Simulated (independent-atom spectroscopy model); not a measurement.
Calculated: angle-resolved photoelectron peak ratio of a uniform film on a substrate, with effective attenuation lengths from TPP-2M inelastic mean free paths (nominal band gaps) corrected for elastic scattering by the single-scattering albedo, Dirac-Hartree-Slater cross sections, magic-angle geometry in the dipole approximation. Angles are from the surface normal. Film BN (2.06 g/cm³) on Si (2.33 g/cm³), photon energy 1486.7 eV, peaks N 1s (film) and Si 2s (substrate).

Attenuation lengths: 2.86 nm for the film peak in the film, 3.41 nm for the substrate peak in the film and 2.75 nm in the substrate.

Task: The model is R = R∞·[1 − exp(−d/(L_f cos θ))]/exp(−d/(L_s cos θ)), with L_f and L_s the lengths of the film and substrate peaks in the film, and R∞ = 1.955 the ratio of the two bulk signals. How thick is the film?

```csv
emission angle (°),film/substrate ratio
0,1.05
10,1.07
20,1.13
30,1.24
40,1.44
45,1.59
50,1.80
55,2.08
```

Result: d = 1.3 nm. At normal emission 1 − exp(−d/L_f) = 0.366 and exp(−d/L_s) = 0.683, which gives R ≈ 1.05.
